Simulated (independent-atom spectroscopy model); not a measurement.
X-ray reflectivity of Fe / InP / La / SrTiO₃

Model calculation of the specular X-ray reflectivity by Parratt recursion with Névot-Croce roughness and Henke factors; no beam divergence or background; θ is the grazing angle of incidence, not 2θ. Photon energy 8047.8 eV; layers from the top.

```
 layer  density (g/cm³)  thickness (nm)  roughness of its top (nm)
    Fe             7.71            42.4                        0.9
   InP             4.26            42.5                       0.27
    La             5.23            3.55                       0.47
SrTiO₃             5.12       substrate                        0.3
```

```csv
θ (°),log₁₀ R
0.06,-0.02
0.07,-0.02
0.08,-0.03
0.09,-0.03
0.1,-0.03
0.11,-0.04
0.12,-0.04
0.13,-0.04
0.14,-0.05
0.15,-0.05
0.16,-0.05
0.17,-0.06
0.18,-0.06
0.19,-0.07
0.2,-0.07
0.21,-0.08
0.22,-0.08
0.23,-0.09
0.24,-0.10
0.25,-0.10
0.26,-0.11
0.27,-0.12
0.28,-0.13
0.29,-0.14
0.3,-0.15
0.31,-0.16
0.32,-0.18
0.33,-0.20
0.34,-0.22
0.35,-0.26
0.36,-0.30
0.37,-0.36
0.38,-0.45
0.39,-0.55
0.4,-0.65
0.41,-0.75
0.42,-0.87
0.43,-0.99
0.44,-1.06
0.45,-1.09
0.46,-1.14
0.47,-1.23
0.48,-1.36
0.49,-1.49
0.5,-1.53
0.51,-1.49
0.52,-1.49
0.53,-1.53
0.54,-1.63
0.55,-1.77
```

The reflectivity stays below one half from 0.37° on. Away from its ends the grid shows 1 minimum deeper than 0.02 in log₁₀ R, and log₁₀ R is -1.8 at 0.55°.
